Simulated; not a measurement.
GdScO3 in space group Pnma (No. 62; O on 4c, Sc on 4b, O on 8d, Gd on 4c), r²SCAN (plane waves, PAW). The conduction-band minimum lies at Γ, with 1 equivalent valley. Second derivatives d²E/dk² of the lowest band at one valley (eV·Å²), along Cartesian directions:

```json
[
 {"direction": "[100]", "d²E/dk²": "5.039"},
 {"direction": "[010]", "d²E/dk²": "3.259"},
 {"direction": "[001]", "d²E/dk²": "2.357"},
 {"direction": "[110]", "d²E/dk²": "4.150"},
 {"direction": "[101]", "d²E/dk²": "3.697"},
 {"direction": "[011]", "d²E/dk²": "2.808"}
]
```

Task: Find the principal effective masses, the density-of-states mass and the conductivity mass.

Result: Off-diagonal terms follow from H_xy = H[110] − (H_xx + H_yy)/2, and m*/mₑ = 7.620 eV·Å² over each eigenvalue: 1.5, 2.3, 3.2. One valley's DOS mass (m₁m₂m₃)^(1/3) = 2.3, conductivity mass 3/(Σ 1/mᵢ) = 2.1 mₑ.

Task: What effective density of states Nc follows at 300 K for parabolic valleys?

Result: Nc = 2.509e19 × 1 × (2.3)^(3/2) / 2 (one spin channel) ≈ 4.4e19 cm⁻³.

The r²SCAN relaxation kept the symmetry of its start. Spin order of the final state: ferromagnetic, chosen from 3 collinear starts compared on coarse meshes (ties went to the first, and starts can fall back to one state), not a proven ground state. The 4f shell is in the valence, and the state reached may lie above the lowest one. Other orbital occupations within this spin state were not tried. No Hubbard U is applied. Scalar-relativistic: spin–orbit coupling is off unless named, which matters more the heavier the elements.

Potentials: the later of the program's two PAW sets.

Edges and masses are those of Kohn–Sham bands, whose gap is no quasiparticle gap.
